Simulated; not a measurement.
ZnInGaO$_{4}$:
Space group R3m, hexagonal axes (No. 160); a = 3.3149 Å, b = 3.3149 Å, c = 25.7488 Å, α = 90.00°, β = 90.00°, γ = 120.00°

```tsv
atom	site	symmetry	x	y	z
Zn	3a	3m	0.0000	0.0000	0.7813
In	3a	3m	0.0000	0.0000	0.9971
Ga	3a	3m	0.0000	0.0000	0.2129
O	3a	3m	0.0000	0.0000	0.7049
O	3a	3m	0.0000	0.0000	0.2888
O	3a	3m	0.0000	0.0000	0.8788
O	3a	3m	0.0000	0.0000	0.1363
```
(The calculation used a cell of 7 atoms; values per cell refer to that cell.)

This is an ordered model: in the real crystal Zn and Ga share their sites at random, while here each has its own layer. Relaxed at zero pressure with the unnamed program at the PBEsol level (PAW).

Question: The volume is raised by 6 % and shape and atoms relax at that volume. What pressure results, and how do the axes share the change?

Answer: -8.7 GPa; a 1.9 %, b 1.9 %, c 2.0 %; the energy rises by 20 meV/atom.

Question: The gap sampled on the k-mesh is 1.17 eV before. And after?

Answer: 0.96 eV.

Question: Give the new structure, with z now counted the other way along c (z → −z against the first table).

Answer: 
Space group R3m, hexagonal axes (No. 160); a = 3.3787 Å, b = 3.3787 Å, c = 26.2719 Å, α = 90.00°, β = 90.00°, γ = 120.00°

| atom | site | symmetry | x | y | z |
|---|---|---|---|---|---|
| Zn | 3a | 3m | 0.0000 | 0.0000 | 0.2187 |
| In | 3a | 3m | 0.0000 | 0.0000 | 0.0032 |
| Ga | 3a | 3m | 0.0000 | 0.0000 | 0.7870 |
| O | 3a | 3m | 0.0000 | 0.0000 | 0.2955 |
| O | 3a | 3m | 0.0000 | 0.0000 | 0.7112 |
| O | 3a | 3m | 0.0000 | 0.0000 | 0.1212 |
| O | 3a | 3m | 0.0000 | 0.0000 | 0.8633 |

The phase is kept; no other phase was compared at this pressure.

Symmetry was held in the PBEsol relaxation. Scalar-relativistic: spin–orbit coupling is off unless named, which matters more the heavier the elements.

Potentials: the later of the program's two PAW sets.
